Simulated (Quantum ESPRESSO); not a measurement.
## How field gradients follow strain in Cs2LiYCl6 (Fm-3m)

```yaml
crystal:
  lattice:
    - [0.00000, 5.31383, 5.31383]
    - [5.31383, 0.00000, 5.31383]
    - [5.31383, 5.31383, 0.00000]
  atoms:
    - { symbol: Cs, position: [0.75000, 0.75000, 0.75000] }
    - { symbol: Cs, position: [0.25000, 0.25000, 0.25000] }
    - { symbol: Li, position: [0.50000, 0.50000, 0.50000] }
    - { symbol: Y, position: [0.00000, 0.00000, 0.00000] }
    - { symbol: Cl, position: [0.75032, 0.24968, 0.24968] }
    - { symbol: Cl, position: [0.24968, 0.75032, 0.75032] }
    - { symbol: Cl, position: [0.24968, 0.75032, 0.24968] }
    - { symbol: Cl, position: [0.75032, 0.24968, 0.75032] }
    - { symbol: Cl, position: [0.24968, 0.24968, 0.75032] }
    - { symbol: Cl, position: [0.75032, 0.75032, 0.24968] }
```
The geometry is a computed Materials Project entry, not a measured one. It is Cs2LiYCl6 in Fm-3m; whether this form has been observed was not checked. Stability against distortions was not tested. The run has no spin polarisation.

Isotropic strain: all lattice vectors are scaled together, so the volume changes by about three times as much; fractional positions kept.

Method: field gradients by PBE PAW (JTH datasets; density from pw.x of a modified build of Quantum ESPRESSO, gradients reconstructed from it by a script), 25 Ha, k-mesh 4×4×4 through Γ. Values are those of the named site's first atom. Cores are frozen. Against all-electron runs on small test molecules, this scheme's |Vzz| missed by +6 % on Li, −3 to −9 % on Cl. Cs, Y had no test against all-electron runs. Spin–orbit coupling is left out, a limit on Cs. Static lattice: thermal averaging is not included.

```tsv
lattice scale factor	Vzz Cl (a.u.)
0.98	0.443
1	0.519
1.02	0.589
```
